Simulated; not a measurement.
A run. Input:

Input:
```yaml
crystal:
  lattice:
    - [0.0, 2.5114700831, 2.5114700831]
    - [2.5114700831, 0.0, 2.5114700831]
    - [2.5114700831, 2.5114700831, 0.0]
  atoms:
    - { symbol: Ag, position: [0.0, 0.0, 0.0] }
    - { symbol: F, position: [0.5, 0.5, 0.5] }
kpoints:
  mp_grid: { grid: [29, 29, 29] }
hamiltonian:
  xc: pbe
  pseudopotentials: { kind: paw }
scf:
  occupations: { method: fermi_dirac, width: 0.1 }
elastic: { mode: relaxed_ion, stencil: two_point, amplitude: 0.005, f_tol: 0.0005 }
```

Output (shortened):

```
Pseudopotential: Ag, paw, valence charge 19
Pseudopotential: F, paw, valence charge 7
Functional definition: PBE
Crystal: 2 atoms, lattice volume = 31.682 Å³
Basis set: ecut = 420 eV, 609 PW (Γ), exchange–correlation on 48×48×48 points (8 copies of the dense FFT grid, shifted against one another)
Bands: 17, of which v1, the nominal top of the filled ones, is band 13 counted from 1 (12 counted from 0)
Symmetry: 48 space group operations
Space group: Fm-3m (ITA 225), of the structure as read, at distance tolerance 3.2e-5 Å
k-points: 680 of 24389
SCF iter   1: F=—  HF=-8398.008782 eV  |F-HF|=—  |Δ(HF+E_count)|=         —  Δρ=2.58e-3  dr2=2.06e-3  ethr=1.77e-3  ⟨swp⟩=4.5  Hψ=49089  notcnv=0
preconditioner: auto → Kerker (q_TF=auto, 2.640 Å⁻¹)
SCF iter   2: F=—  HF=-8398.009009 eV  |F-HF|=—  |Δ(HF+E_count)|=   2.27e-4  Δρ=1.04e-3  dr2=1.45e-4  ethr=7.91e-6  ⟨swp⟩=2.6  Hψ=22785  notcnv=0
SCF iter   3: F=—  HF=-8398.009109 eV  |F-HF|=—  |Δ(HF+E_count)|=   9.98e-5  Δρ=5.34e-4  dr2=7.03e-5  ethr=5.56e-7  ⟨swp⟩=1.2  Hψ=12867  notcnv=0
SCF iter   4: F=—  HF=-8398.009185 eV  |F-HF|=—  |Δ(HF+E_count)|=   7.67e-5  Δρ=1.30e-4  dr2=4.14e-6  ethr=2.70e-7  ⟨swp⟩=2.4  Hψ=16701  notcnv=0
SCF iter   5: F=—  HF=-8398.009189 eV  |F-HF|=—  |Δ(HF+E_count)|=   3.82e-6  Δρ=5.54e-5  dr2=9.28e-7  ethr=1.59e-8  ⟨swp⟩=2.2  Hψ=16819  notcnv=0
SCF iter   6: F=—  HF=-8398.009190 eV  |F-HF|=—  |Δ(HF+E_count)|=   1.09e-6  Δρ=1.44e-5  dr2=4.36e-8  ethr=3.57e-9  ⟨swp⟩=2.0  Hψ=16766  notcnv=0
SCF iter   7: F=—  HF=-8398.009190 eV  |F-HF|=—  |Δ(HF+E_count)|=   5.81e-8  Δρ=3.69e-6  dr2=3.74e-9  ethr=1.68e-10  ⟨swp⟩=2.3  Hψ=20122  notcnv=0
SCF iter   8: F=—  HF=-8398.009190 eV  |F-HF|=—  |Δ(HF+E_count)|=   1.11e-9  Δρ=5.53e-7  dr2=6.24e-11  ethr=1.44e-11  ⟨swp⟩=2.0  Hψ=16987  notcnv=0
SCF iter  10: F=-8398.009190 eV  HF=-8398.009190 eV  |F-HF|=0.00e0  |Δ(HF+E_count)|=  1.82e-12  Δρ=9.60e-9  dr2=2.36e-14  ethr=1.00e-12  ⟨swp⟩=3.0  Hψ=43912  notcnv=0
SCF 1 converged in 10 iterations: F = -8398.009190 eV  dr2 = 2.36e-14
Crystal: 2 atoms, lattice volume = 31.524 Å³
Symmetry: 16 space group operations
k-points: 1800 of 24389
iter 1 solved again at ethr=1.20e-6 eV; its pass at ethr=3.10e-3 eV (dr2=3.12e-4 eV) is discarded
SCF iter   1: F=—  HF=-8398.009133 eV  |F-HF|=—  |Δ(HF+E_count)|=         —  Δρ=8.89e-4  dr2=2.29e-4  ethr=1.20e-6  ⟨swp⟩=2.0  Hψ=169141  notcnv=0
preconditioner: auto → Kerker (q_TF=auto, 2.642 Å⁻¹)
SCF iter   2: F=—  HF=-8398.009083 eV  |F-HF|=—  |Δ(HF+E_count)|=   5.03e-5  Δρ=4.08e-4  dr2=2.55e-5  ethr=8.79e-7  ⟨swp⟩=2.4  Hψ=44618  notcnv=0
SCF iter   3: F=—  HF=-8398.009097 eV  |F-HF|=—  |Δ(HF+E_count)|=   1.43e-5  Δρ=1.84e-4  dr2=9.39e-6  ethr=9.82e-8  ⟨swp⟩=1.3  Hψ=32085  notcnv=0
SCF iter   4: F=—  HF=-8398.009088 eV  |F-HF|=—  |Δ(HF+E_count)|=   9.38e-6  Δρ=4.51e-5  dr2=3.78e-7  ethr=3.61e-8  ⟨swp⟩=2.0  Hψ=46096  notcnv=0
SCF iter   5: F=—  HF=-8398.009089 eV  |F-HF|=—  |Δ(HF+E_count)|=   9.86e-7  Δρ=1.51e-5  dr2=4.08e-8  ethr=1.45e-9  ⟨swp⟩=2.8  Hψ=49972  notcnv=0
SCF iter   6: F=—  HF=-8398.009089 eV  |F-HF|=—  |Δ(HF+E_count)|=   2.21e-8  Δρ=3.20e-6  dr2=1.97e-9  ethr=1.57e-10  ⟨swp⟩=2.4  Hψ=53867  notcnv=0
SCF iter   7: F=—  HF=-8398.009089 eV  |F-HF|=—  |Δ(HF+E_count)|=   2.15e-9  Δρ=7.87e-7  dr2=2.10e-10  ethr=7.59e-12  ⟨swp⟩=2.0  Hψ=44597  notcnv=0
SCF iter   8: F=—  HF=-8398.009089 eV  |F-HF|=—  |Δ(HF+E_count)|=  1.71e-10  Δρ=2.05e-7  dr2=9.81e-12  ethr=8.08e-13 (applied; sched 1.00e-12)  ⟨swp⟩=2.0  Hψ=44293  notcnv=0
SCF iter   9: F=-8398.009089 eV  HF=-8398.009089 eV  |F-HF|=1.82e-12  |Δ(HF+E_count)|=  1.46e-11  Δρ=2.13e-8  dr2=5.94e-14  ethr=1.00e-12  ⟨swp⟩=3.4  Hψ=122082  notcnv=0
SCF 2 converged in 9 iterations: F = -8398.009089 eV  dr2 = 5.94e-14
Crystal: 2 atoms, lattice volume = 31.841 Å³
iter 1 solved again at ethr=1.63e-10 eV; its pass at ethr=3.10e-3 eV (dr2=4.25e-8 eV) is discarded
SCF iter   1: F=—  HF=-8398.008933 eV  |F-HF|=—  |Δ(HF+E_count)|=         —  Δρ=2.43e-5  dr2=4.52e-8  ethr=1.63e-10  ⟨swp⟩=3.0  Hψ=182643  notcnv=0
preconditioner: auto → Kerker (q_TF=auto, 2.638 Å⁻¹)
SCF iter   2: F=—  HF=-8398.008958 eV  |F-HF|=—  |Δ(HF+E_count)|=   2.43e-5  Δρ=1.18e-5  dr2=1.45e-8  ethr=1.63e-10  ⟨swp⟩=2.0  Hψ=46836  notcnv=0
SCF iter   3: F=—  HF=-8398.008958 eV  |F-HF|=—  |Δ(HF+E_count)|=   3.61e-7  Δρ=4.61e-6  dr2=3.72e-9  ethr=5.59e-11  ⟨swp⟩=1.0  Hψ=31038  notcnv=0
SCF iter   4: F=—  HF=-8398.008958 eV  |F-HF|=—  |Δ(HF+E_count)|=   2.14e-8  Δρ=1.31e-6  dr2=2.74e-10  ethr=1.43e-11  ⟨swp⟩=2.1  Hψ=47816  notcnv=0
SCF iter   5: F=—  HF=-8398.008958 eV  |F-HF|=—  |Δ(HF+E_count)|=   2.93e-9  Δρ=3.98e-7  dr2=3.35e-11  ethr=1.05e-12  ⟨swp⟩=2.3  Hψ=48543  notcnv=0
SCF iter   6: F=—  HF=-8398.008958 eV  |F-HF|=—  |Δ(HF+E_count)|=  1.09e-11  Δρ=1.40e-7  dr2=4.04e-12  ethr=1.29e-13 (applied; sched 1.00e-12)  ⟨swp⟩=2.2  Hψ=46835  notcnv=0
SCF iter   7: F=—  HF=-8398.008958 eV  |F-HF|=—  |Δ(HF+E_count)|=  7.28e-12  Δρ=4.03e-8  dr2=3.84e-13  ethr=1.56e-14 (applied; sched 1.00e-12)  ⟨swp⟩=2.3  Hψ=44699  notcnv=0
SCF iter   8: F=-8398.008958 eV  HF=-8398.008958 eV  |F-HF|=0.00e0  |Δ(HF+E_count)|=    0.00e0  Δρ=8.61e-9  dr2=1.75e-14  ethr=1.00e-12  ⟨swp⟩=4.0  Hψ=98183  notcnv=0
SCF 3 converged in 8 iterations: F = -8398.008958 eV  dr2 = 1.75e-14
Crystal: 2 atoms, lattice volume = 31.682 Å³
Symmetry: 8 space group operations
k-points: 3375 of 24389
iter 1 solved again at ethr=2.48e-8 eV; its pass at ethr=3.10e-3 eV (dr2=6.46e-6 eV) is discarded
SCF iter   1: F=—  HF=-8398.009172 eV  |F-HF|=—  |Δ(HF+E_count)|=         —  Δρ=2.78e-4  dr2=1.28e-5  ethr=2.48e-8  ⟨swp⟩=3.5  Hψ=346906  notcnv=0
preconditioner: auto → Kerker (q_TF=auto, 2.640 Å⁻¹)
SCF iter   2: F=—  HF=-8398.009199 eV  |F-HF|=—  |Δ(HF+E_count)|=   2.68e-5  Δρ=1.61e-4  dr2=5.04e-6  ethr=2.48e-8  ⟨swp⟩=1.0  Hψ=57388  notcnv=0
SCF iter   3: F=—  HF=-8398.009190 eV  |F-HF|=—  |Δ(HF+E_count)|=   8.86e-6  Δρ=1.93e-5  dr2=1.34e-7  ethr=1.94e-8  ⟨swp⟩=2.0  Hψ=96390  notcnv=0
SCF iter   4: F=—  HF=-8398.009191 eV  |F-HF|=—  |Δ(HF+E_count)|=   1.20e-6  Δρ=6.97e-6  dr2=1.82e-8  ethr=5.16e-10  ⟨swp⟩=2.0  Hψ=82570  notcnv=0
SCF iter   5: F=—  HF=-8398.009191 eV  |F-HF|=—  |Δ(HF+E_count)|=   7.47e-9  Δρ=4.12e-6  dr2=4.01e-9  ethr=7.01e-11  ⟨swp⟩=2.5  Hψ=91310  notcnv=0
SCF iter   6: F=—  HF=-8398.009191 eV  |F-HF|=—  |Δ(HF+E_count)|=   1.24e-9  Δρ=1.51e-6  dr2=4.09e-10  ethr=1.54e-11  ⟨swp⟩=2.0  Hψ=84729  notcnv=0
SCF iter   7: F=—  HF=-8398.009191 eV  |F-HF|=—  |Δ(HF+E_count)|=  4.40e-10  Δρ=7.54e-7  dr2=1.02e-10  ethr=1.57e-12  ⟨swp⟩=2.0  Hψ=86709  notcnv=0
SCF iter   8: F=—  HF=-8398.009191 eV  |F-HF|=—  |Δ(HF+E_count)|=  4.18e-11  Δρ=1.16e-7  dr2=2.34e-12  ethr=3.94e-13 (applied; sched 1.00e-12)  ⟨swp⟩=2.2  Hψ=80902  notcnv=0
SCF iter   9: F=-8398.009191 eV  HF=-8398.009191 eV  |F-HF|=1.82e-12  |Δ(HF+E_count)|=  7.28e-12  Δρ=1.79e-8  dr2=5.73e-14  ethr=1.00e-12  ⟨swp⟩=2.9  Hψ=214989  notcnv=0
SCF 4 converged in 9 iterations: F = -8398.009191 eV  dr2 = 5.73e-14
Crystal: 2 atoms, lattice volume = 31.682 Å³
iter 1 solved again at ethr=3.33e-11 eV; its pass at ethr=3.10e-3 eV (dr2=8.65e-9 eV) is discarded
SCF iter   1: F=—  HF=-8398.009169 eV  |F-HF|=—  |Δ(HF+E_count)|=         —  Δρ=5.70e-6  dr2=8.61e-9  ethr=3.33e-11  ⟨swp⟩=2.9  Hψ=338930  notcnv=0
preconditioner: auto → Kerker (q_TF=auto, 2.640 Å⁻¹)
SCF iter   2: F=—  HF=-8398.009191 eV  |F-HF|=—  |Δ(HF+E_count)|=   2.28e-5  Δρ=2.33e-6  dr2=9.11e-10  ethr=3.31e-11  ⟨swp⟩=2.0  Hψ=98067  notcnv=0
SCF iter   3: F=—  HF=-8398.009191 eV  |F-HF|=—  |Δ(HF+E_count)|=  1.86e-10  Δρ=1.19e-6  dr2=3.44e-10  ethr=3.50e-12  ⟨swp⟩=1.0  Hψ=57375  notcnv=0
SCF iter   4: F=—  HF=-8398.009191 eV  |F-HF|=—  |Δ(HF+E_count)|=  1.46e-10  Δρ=5.50e-7  dr2=8.03e-11  ethr=1.32e-12  ⟨swp⟩=2.9  Hψ=88118  notcnv=0
SCF iter   5: F=—  HF=-8398.009191 eV  |F-HF|=—  |Δ(HF+E_count)|=  9.09e-12  Δρ=2.01e-7  dr2=7.47e-12  ethr=3.09e-13 (applied; sched 1.00e-12)  ⟨swp⟩=2.0  Hψ=71511  notcnv=0
SCF iter   6: F=—  HF=-8398.009191 eV  |F-HF|=—  |Δ(HF+E_count)|=  1.27e-11  Δρ=3.60e-8  dr2=3.13e-13  ethr=2.87e-14 (applied; sched 1.00e-12)  ⟨swp⟩=2.0  Hψ=82070  notcnv=0
SCF iter   7: F=-8398.009191 eV  HF=-8398.009191 eV  |F-HF|=0.00e0  |Δ(HF+E_count)|=  1.82e-12  Δρ=7.75e-9  dr2=1.06e-14  ethr=1.00e-12  ⟨swp⟩=4.0  Hψ=185119  notcnv=0
SCF 5 converged in 7 iterations: F = -8398.009191 eV  dr2 = 1.06e-14
SCF converged after 10 iterations
Free energy (F): -8398.009190 eV
Harris-Foulkes:  -8398.009190 eV  (|F-HF|=0.00e0)
Internal energy: -8397.998455 eV  (E = F + TS)
E sigma→0 (E₀):  -8398.003823 eV
Entropy (-TS):   -0.010735 eV (-5.368 meV/atom)
Fermi energy:    8.463136 eV
--- Per-component energies (eV) ---
  E_band       = -357.614604
  E_kinetic    = 733.459480
  E_local      = -3190.481492  (includes V_loc(G=0)·N_el)
  E_nonlocal   = 158.247969
  E_hartree    = 1378.925551
  E_xc         = -261.989927
  E_vxc        = -333.430081  (∫ρ·V_xc dr)
  E_paw        = -4106.194086  (= ΣΔE_a)
  E_vpaw       = -483.263917  (= ΣTr[D̂ρ^β])
  E_aug_tail   = 0.002347  (compensation charges beyond the density's cutoff)
  E_ewald      = -3109.968296
  E_smearing   = -0.010735  (= −TS)
  E_closure    = 0.000000  (closes the sum)
  Σ components = -8398.009190   (vs F -8398.009190, Δ=0.00e0)
  [band-id]    e_kinetic+e_local+e_nonlocal+2·e_hartree+e_vxc+e_vpaw+e_augmentation_tail = -357.614593   (vs E_band -357.614604, Δ=1.07e-5)
--- Forces (eV/Å), atoms counted from 1 ---
  atom   1  Ag     0.00000000     0.00000000     0.00000000
  atom   2  F      0.00000000     0.00000000     0.00000000
  max |Σ_I F_I| component: 0.0 eV/Å
--- Stress (GPa, compression-positive) ---
       -0.071081       0.000000       0.000000
        0.000000      -0.071081       0.000000
        0.000000       0.000000      -0.071081
  P = ⅓ Tr σ = -0.0711 GPa (-0.711 kbar)
--- Band table (eV; the first three rows and the last of 680) ---
  k-point 0: bands = ["-80.7444", "-44.2852", "-44.2852", "-44.2852", "-13.6279", "5.2022", "5.2022", "5.2022", "6.4769", "6.4769", "6.4769", "6.8024", "6.8024", "7.8617", "23.4632", "25.8302", "25.8302"]
  k-point 1: bands = ["-80.7444", "-44.2853", "-44.2852", "-44.2852", "-13.6262", "5.1582", "5.1789", "5.1789", "6.4839", "6.4839", "6.4866", "6.8272", "6.8272", "7.9165", "23.3696", "25.1724", "25.4808"]
  k-point 2: bands = ["-80.7443", "-44.2857", "-44.2852", "-44.2852", "-13.6215", "5.0376", "5.1139", "5.1139", "6.5034", "6.5034", "6.5123", "6.8977", "6.8977", "8.0726", "23.0184", "24.6849", "25.0446"]
  k-point 679: bands = ["-80.7436", "-44.2934", "-44.2930", "-44.2900", "-13.4812", "4.1064", "4.2597", "4.2943", "6.7751", "6.8218", "6.8879", "7.1856", "7.8079", "14.3054", "16.4695", "16.6821", "18.8902"]
--- Elastic constants: 2 strain directions × 2 members + reference (group order 48) ---
  dense FFT box of the reference and of every strained cell: 24×24×24
  strains applied: 11, 23; error gains: componentwise 1.00 (the most a stress slope's error grows in a printed constant), spectral 1.73 (1 for all six strains …
  C = ∂σ_k/∂η_j (tension-positive GPa; Voigt order 11 22 33 23 13 12):
        68.142     52.878     52.878      0.000      0.000      0.000
        52.878     68.142     52.878      0.000      0.000      0.000
        52.878     52.878     68.142      0.000      0.000      0.000
         0.000      0.000      0.000     -0.552      0.000      0.000
         0.000      0.000      0.000      0.000     -0.552      0.000
         0.000      0.000      0.000      0.000      0.000     -0.552
  reference stress σ⁰ (GPa):      0.071      0.071      0.071      0.000      0.000      0.000
  C* (energy form; C + prestress term) asymmetry max|C*_kj − C*_jk| = 7.105e-15 GPa — a small one proves nothing (zero by symmetry where the batch's group is …
  moduli (Voigt/Reuss/Hill, GPa): K = 57.97/57.97/57.97   G = 2.72/-0.97/0.88   E = 2.62   ν = 0.492
  mechanically stable: NO (min eigenvalue of sym C = -0.55 GPa)
  where every solve meets its electron count the energy-path curvature estimates C_jj along a normal strain and C_jj − ¼(σ⁰_aa + σ⁰_bb) along a shear (ab), of …
  strain η (Voigt 11):  stress-route row diagonal C_11 = 68.14 GPa, energy-path curvature d²(F+E_count+ΔE)/dδ²/Ω₀ = 68.17 GPa
         δ    σ_11 (GPa)             F (eV)   n_scf  n_hpsi   n_pw
    -5.000e-3      -0.2809       -8398.0090888       9  629251    632   relax 0 steps, max|allowed force component| 0.0 eV/Å
     5.000e-3       0.4005       -8398.0089580       8  569071    636   relax 0 steps, max|allowed force component| 0.0 eV/Å
  strain η (Voigt 23):  stress-route row diagonal C_44 = -0.55 GPa, energy-path curvature d²(F+E_count+ΔE)/dδ²/Ω₀ = -0.53 GPa
         δ    σ_23 (GPa)             F (eV)   n_scf  n_hpsi   n_pw
    -5.000e-3       0.0028       -8398.0091914       9  1184121    636   relax 0 steps, max|allowed force component| 0.0 eV/Å
     5.000e-3      -0.0028       -8398.0091914       7  963416    636   relax 0 steps, max|allowed force component| 0.0 eV/Å
```

Cost: very roughly 4 core-minutes on shared cores.

The workflow started from a Materials Project entry (that database holds measured and hypothetical structures alike); the Crystallography Open Database files this formula in space group No. 225, but the cells were not matched. Whether it is the stable phase at ambient conditions was not checked. Symmetry was held in the PBE relaxation; phonons on a q-mesh show no instability. No spin polarisation was allowed. As this level gives no gap, shear constants depend on the k-mesh and smearing (Fermi–Dirac, 0.1 eV here). Spin–orbit coupling is left out wherever it is not named.

Potentials: the later of the program's two PAW sets.

The program is a plane-wave DFT code.
